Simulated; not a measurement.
The calculation used DFT PBE, scalar-relativistic, plane waves, PAW. Cutoff 420 eV, Γ-centred meshes of about 0.25 Å⁻¹ or finer for metals and 0.3 Å⁻¹ for insulators (2π included), Gaussian smearing. Collinear spin where magnetic atoms keep a moment.

A search for V2SiS3 relaxed 25 candidates briefly (structure types from databases with the species swapped, elements ordered on the sites of database types and random cells on Wyckoff sites, of up to 6 atoms) and refined the best few, then tested the leader with random kicks, phonons and opposed magnetic orders.

The zero of energy is the elements' standard structures at the same level; no fitted shifts are applied.

Task: Which structure came out lowest?

Result: Space group P4/nmm (No. 129), tetragonal, a = 4.653 Å, c = 8.933 Å. Around V lie 1 V at 1.95 Å and 4 S at 2.45 Å; Si has 5 S at 2.35–2.36 Å; S on a site of symmetry -4m2 is surrounded by 4 Si at 2.36 Å; S on a site of symmetry 4mm is surrounded by 1 Si at 2.35 Å and 4 V at 2.45 Å; S on a second site of symmetry 4mm is surrounded by 4 V at 2.45 Å. It came from a random cell (P4/mmm), after a further fall when its atoms were moved at random. Its energy over the elements is −0.42 eV/atom, and it has no gap on the mesh, with no moments. Its phonons show no mode under −5 cm⁻¹ on the q points computed, but dip to 33i cm⁻¹ between them, so its stability is open. With its atoms moved at random it came back.

```
CELL_PARAMETERS angstrom
4.65329 0.00000 0.00000
0.00000 4.65329 0.00000
0.00000 0.00000 8.93324
ATOMIC_POSITIONS crystal
V 0.50000 0.50000 0.89091
V 0.00000 0.00000 0.89091
V 0.00000 0.00000 0.10909
V 0.50000 0.50000 0.10909
Si 0.50000 0.00000 0.45776
Si 0.00000 0.50000 0.54224
S 0.50000 0.50000 0.50000
S 0.00000 0.00000 0.50000
S 0.50000 0.00000 0.19450
S 0.00000 0.50000 0.19592
S 0.50000 0.00000 0.80408
S 0.00000 0.50000 0.80550
```

It is the lowest that this search found, not a proven ground state; larger cells weren't tried, and a mixture of other phases may lie lower. No Hubbard U is applied to the 3d shell of V. The reference form of S is held partly by dispersion forces, which this level lacks. The runs of the search kept here took about 210 CPU minutes on Intel(R) Xeon(R) Platinum 8375C CPU @ 2.90GHz (Ice Lake), a shared host. Some types were kept out of the candidates beforehand, so the set may lack a known form.
